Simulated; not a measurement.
AlN (zinc blende, F-43m), LDA (plane waves, PAW). The conduction-band minimum lies at X, with 3 equivalent valleys. Second derivatives d²E/dk² of the lowest band at one valley (eV·Å²), along Cartesian directions:

| direction | d²E/dk² |
|---|---|
| [100] | 14.60 |
| [010] | 23.72 |
| [001] | 23.72 |
| [110] | 19.16 |
| [101] | 19.16 |
| [011] | 23.71 |

Find the principal effective masses, the density-of-states mass and the conductivity mass.

Off-diagonal terms follow from H_xy = H[110] − (H_xx + H_yy)/2, and m*/mₑ = 7.620 eV·Å² over each eigenvalue: 0.32, 0.32, 0.52. One valley's DOS mass (m₁m₂m₃)^(1/3) = 0.38, conductivity mass 3/(Σ 1/mᵢ) = 0.37 mₑ.

What effective density of states Nc follows at 300 K for parabolic valleys?

Nc = 2.509e19 × 3 × (0.38)^(3/2) ≈ 1.8e19 cm⁻³.

With the computed static dielectric constant 8.36 (mean of the diagonal), estimate a hydrogenic donor's binding energy and radius.

E = 13.606 eV × 0.37/8.36² ≈ 72 meV; a = 0.529 Å × ε/m* ≈ 12 Å. Semilocal masses tend to be too small when the gap is underestimated.

With ε∞ = 4.54 and ω_LO = 902 cm⁻¹, what Fröhlich coupling constant follows?

α = (1/ε∞ − 1/ε0) √(m* × 13.606 eV/ħω_LO) = 0.68.

Symmetry was held in the LDA relaxation.

Potentials: the earlier of the program's two PAW sets. The files were generated under PBE; for other functionals the program regenerates the frozen cores, and for LDA and PBEsol the local potential too.
